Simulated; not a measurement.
Input file for the program:

Input:
```yaml
crystal:
  lattice:
    - [2.881529829, 0.0, 0.0]
    - [0.0, 2.881529829, 0.0]
    - [0.0, 0.0, 2.881529829]
  atoms:
    - { symbol: Ga, position: [0.5, 0.5, 0.5] }
    - { symbol: Co, position: [0.0, 0.0, 0.0] }
kpoints:
  mp_grid: { grid: [14, 14, 14] }
basis: { xc_grid: 2 }
hamiltonian:
  xc: pbe
  pseudopotentials: { paw: { folder: ./paw }, kind: paw }
scf:
  occupations: { method: gaussian, width: 0.1 }
relax:
  f_tol: 0.01
  max_steps: 60
  cell: { stress_tol: 0.03 }
output: { eigenvalues: true }
```

Output (shortened):

```
Pseudopotential: Ga, paw, valence charge 13
Pseudopotential: Co, paw, valence charge 17
Functional definition: PBE
Crystal: 2 atoms, lattice volume = 23.926 Å³
Basis set: ecut = 420 eV, 461 PW (Γ), exchange–correlation on 40×40×40 points (8 copies of the dense FFT grid, shifted against one another)
Bands: 19, of which v1, the nominal top of the filled ones, is band 15 counted from 1 (14 counted from 0)
Symmetry: 48 space group operations
Space group: Pm-3m (ITA 221), of the structure as read, at distance tolerance 2.9e-5 Å
k-points: 120 of 2744
SCF iter   1: F=—  HF=-8910.251863 eV  |F-HF|=—  |Δ(HF+E_count)|=         —  Δρ=1.47e-1  dr2=4.40e0  ethr=3.10e-3  ⟨swp⟩=5.0  Hψ=9445  notcnv=0
preconditioner: auto → none
SCF iter   2: F=—  HF=-8910.071119 eV  |F-HF|=—  |Δ(HF+E_count)|=   1.81e-1  Δρ=1.18e-1  dr2=2.85e0  ethr=3.10e-3  ⟨swp⟩=2.0  Hψ=3773  notcnv=0  defer=12
SCF iter   3: F=—  HF=-8909.953759 eV  |F-HF|=—  |Δ(HF+E_count)|=   1.17e-1  Δρ=4.67e-2  dr2=3.58e-1  ethr=3.10e-3  ⟨swp⟩=2.1  Hψ=4074  notcnv=0  defer=12
SCF iter   4: F=—  HF=-8909.693636 eV  |F-HF|=—  |Δ(HF+E_count)|=   2.60e-1  Δρ=6.38e-3  dr2=5.52e-3  ethr=1.19e-3  ⟨swp⟩=2.4  Hψ=5013  notcnv=0  defer=10
SCF iter   5: F=—  HF=-8909.695921 eV  |F-HF|=—  |Δ(HF+E_count)|=   2.28e-3  Δρ=2.20e-3  dr2=4.85e-4  ethr=1.84e-5  ⟨swp⟩=2.0  Hψ=4144  notcnv=0  defer=10
SCF iter   6: F=—  HF=-8909.695983 eV  |F-HF|=—  |Δ(HF+E_count)|=   6.19e-5  Δρ=8.70e-4  dr2=1.06e-4  ethr=1.62e-6  ⟨swp⟩=3.0  Hψ=4180  notcnv=0  defer=10
SCF iter   7: F=—  HF=-8909.695965 eV  |F-HF|=—  |Δ(HF+E_count)|=   1.73e-5  Δρ=1.63e-4  dr2=3.86e-6  ethr=3.55e-7  ⟨swp⟩=2.0  Hψ=2608  notcnv=0  defer=10
SCF iter   8: F=—  HF=-8909.695934 eV  |F-HF|=—  |Δ(HF+E_count)|=   3.16e-5  Δρ=1.35e-5  dr2=2.85e-8  ethr=3.33e-10  ⟨swp⟩=4.0  Hψ=10816  notcnv=0
SCF iter   9: F=-8909.695934 eV  HF=-8909.695934 eV  |F-HF|=5.51e-10  |Δ(HF+E_count)|=   4.65e-9  Δρ=1.76e-6  dr2=4.86e-10  ethr=9.51e-11  ⟨swp⟩=2.3  Hψ=8182  notcnv=0
SCF 1 converged in 9 iterations: F = -8909.695934 eV  dr2 = 4.86e-10
relax step   1: F+E_penalty+E_count = -8909.69593378 eV  Δ(F+E_penalty+E_count) = +0.000e0 eV  max|allowed force component| = 0.0 eV/Å  Δτ_max = 0.0000 Å  P = +0.012 GPa  Ω = 23.926 Å³  (9 SCF iters, dr2 threshold 1.00e-7 eV, accepted)
Crystal: 2 atoms, lattice volume = 23.926 Å³
iter 1 solved again at ethr=6.56e-9 eV; its pass at ethr=3.10e-3 eV (dr2=1.97e-6 eV) is discarded
SCF iter   1: F=—  HF=-8909.695960 eV  |F-HF|=—  |Δ(HF+E_count)|=         —  Δρ=1.41e-6  dr2=1.09e-10  ethr=6.56e-9  ⟨swp⟩=3.1  Hψ=16537  notcnv=0
preconditioner: auto → none
SCF iter   2: F=—  HF=-8909.695934 eV  |F-HF|=—  |Δ(HF+E_count)|=   2.67e-5  Δρ=1.69e-6  dr2=4.14e-10  ethr=1.00e-12  ⟨swp⟩=3.2  Hψ=5654  notcnv=0
SCF iter   3: F=—  HF=-8909.695934 eV  |F-HF|=—  |Δ(HF+E_count)|=  2.73e-11  Δρ=9.90e-7  dr2=1.40e-10  ethr=1.00e-12  ⟨swp⟩=1.0  Hψ=2282  notcnv=0
SCF iter   4: F=—  HF=-8909.695934 eV  |F-HF|=—  |Δ(HF+E_count)|=  7.28e-12  Δρ=3.44e-7  dr2=1.71e-11  ethr=1.00e-12  ⟨swp⟩=1.0  Hψ=2280  notcnv=0
iter 5 did not close the SCF: its close was put off for the readings that it lacked (scf_convergence_deferred on its scf_iter line)
SCF iter   5: F=-8909.695934 eV  HF=-8909.695934 eV  |F-HF|=3.64e-12  |Δ(HF+E_count)|=  3.64e-12  Δρ=8.73e-8  dr2=9.72e-13  ethr=1.00e-12  ⟨swp⟩=1.0  Hψ=2280  notcnv=0
iter 6 did not close the SCF: its close was put off for the readings that it lacked (scf_convergence_deferred on its scf_iter line)
SCF iter   6: F=-8909.695934 eV  HF=-8909.695934 eV  |F-HF|=1.82e-12  |Δ(HF+E_count)|=  1.82e-12  Δρ=1.99e-8  dr2=4.26e-14  ethr=1.00e-12  ⟨swp⟩=1.0  Hψ=2280  notcnv=0
iter 7 did not close the SCF: its close was put off for the readings that it lacked (scf_convergence_deferred on its scf_iter line)
SCF iter   7: F=-8909.695934 eV  HF=-8909.695934 eV  |F-HF|=1.82e-12  |Δ(HF+E_count)|=    0.00e0  Δρ=6.02e-9  dr2=4.45e-15  ethr=1.00e-12  ⟨swp⟩=1.0  Hψ=2280  notcnv=0
iter 8 did not close the SCF: its close was put off for the readings that it lacked (scf_convergence_deferred on its scf_iter line)
SCF iter   8: F=-8909.695934 eV  HF=-8909.695934 eV  |F-HF|=1.82e-12  |Δ(HF+E_count)|=  1.82e-12  Δρ=1.81e-9  dr2=3.99e-16  ethr=1.00e-12  ⟨swp⟩=1.0  Hψ=2280  notcnv=0
SCF iter   9: F=-8909.695934 eV  HF=-8909.695934 eV  |F-HF|=0.00e0  |Δ(HF+E_count)|=  3.64e-12  Δρ=8.28e-10  dr2=8.52e-17  ethr=1.00e-12  ⟨swp⟩=2.1  Hψ=6438  notcnv=0
SCF 2 converged in 9 iterations: F = -8909.695934 eV  dr2 = 8.52e-17
relax step   2: F+E_penalty+E_count = -8909.69593378 eV  Δ(F+E_penalty+E_count) = -4.857e-10 eV  max|allowed force component| = 0.0 eV/Å  Δτ_max = 0.0000 Å  P = +0.012 GPa  Ω = 23.926 Å³  stress off target by 1.16e-2 GPa  SCF on the basis re-selected at this …
basis re-selected at this cell: Δ(F+E_penalty+E_count) = -4.857e-10 eV, ΔP =  0.000 GPa vs the last step
the relaxation is at rest under the 48 symmetry operations that the run kept from its start: a minimum is not shown …
SCF converged after 9 iterations
Stability not checked: this state was not tested for a lower state beside it, because too few of the mixer's solves of this state at the end of the SCF gave a …
Free energy (F): -8909.695934 eV
Harris-Foulkes:  -8909.695934 eV  (|F-HF|=0.00e0)
Internal energy: -8909.688947 eV  (E = F + TS)
E sigma→0 (E₀):  -8909.692440 eV
Entropy (-TS):   -0.006987 eV (-3.493 meV/atom)
Fermi energy:    16.849525 eV
--- Per-component energies (eV) ---
  E_band       = -218.771392
  E_kinetic    = 409.531801
  E_local      = -3791.295710  (includes V_loc(G=0)·N_el)
  E_nonlocal   = 348.792625
  E_hartree    = 1983.933273
  E_xc         = -156.450147
  E_vxc        = -176.047250  (∫ρ·V_xc dr)
  E_paw        = -3571.652706  (= ΣΔE_a)
  E_vpaw       = -977.619212  (= ΣTr[D̂ρ^β])
  E_aug_tail   = -0.000191  (compensation charges beyond the density's cutoff)
  E_ewald      = -4132.547892
  E_smearing   = -0.006987  (= −TS)
  E_closure    =  0.000000  (closes the sum)
  Σ components = -8909.695934   (vs F -8909.695934, Δ=0.00e0)
  [band-id]    e_kinetic+e_local+e_nonlocal+2·e_hartree+e_vxc+e_vpaw+e_augmentation_tail = -218.771391   (vs E_band -218.771392, Δ=7.63e-7)
--- Forces (eV/Å), atoms counted from 1 ---
  atom   1  Ga     0.00000000     0.00000000     0.00000000
  atom   2  Co     0.00000000     0.00000000     0.00000000
  max |Σ_I F_I| component: 0.0 eV/Å
--- Stress (GPa, compression-positive) ---
        0.011598       0.000000       0.000000
        0.000000       0.011598       0.000000
        0.000000       0.000000       0.011598
  P = ⅓ Tr σ = 0.0116 GPa (0.116 kbar)
--- Band table (eV; the first three rows and the last of 120) ---
  k-point 0: bands = ["-77.8396", "-41.1470", "-41.1470", "-41.1470", "1.6685", "1.6685", "2.0137", "2.0137", "2.0137", "4.7464", "14.2819", "14.2819", "16.0979", "16.0979", "16.0979", "21.9882", "21.9882", "21.9882", "27.7790"]
  k-point 1: bands = ["-77.8394", "-41.1489", "-41.1469", "-41.1469", "1.6712", "1.6821", "2.0088", "2.0088", "2.0149", "4.8427", "14.2645", "14.2927", "16.0323", "16.0323", "16.0982", "21.2424", "22.1596", "22.1596", "27.7958"]
  k-point 2: bands = ["-77.8391", "-41.1542", "-41.1465", "-41.1465", "1.6788", "1.7193", "1.9952", "1.9952", "2.0180", "5.1318", "14.1721", "14.3232", "15.8606", "15.8606", "16.0991", "19.7709", "22.6486", "22.6486", "27.8463"]
  k-point 119: bands = ["-77.8319", "-41.1774", "-41.1774", "-41.1774", "1.7546", "1.7546", "1.7546", "2.1768", "2.1768", "12.7365", "12.7365", "12.7365", "16.6288", "16.6288", "17.4502", "20.6319", "20.6319", "20.6319", "21.5940"]
--- Relaxed structure (1 steps of the walk, 1 accepted, 1 SCFs on fresh bases) ---
  F+E_penalty+E_count = -8909.69593378 eV   max|allowed force component| = 0.0 eV/Å   (the final SCF, on the basis selected at the relaxed cell)
  cell:  # Å, volume = 23.9260 Å³
    - [2.881529829, 0.0, 0.0]
    - [0.0, 2.881529829, 0.0]
    - [0.0, 0.0, 2.881529829]
  atoms:
    - { symbol: Ga, position: [0.5, 0.5, 0.5] }
    - { symbol: Co, position: [0.0, 0.0, 0.0] }
```

Cost: around 15 core-seconds (rough) on shared cores.

The cell was relaxed with PBE under the symmetry of its start. No spin polarisation was allowed. Spin–orbit coupling is left out wherever it is not named.

Potentials: the earlier of the program's two PAW sets.

The program is a plane-wave DFT code.
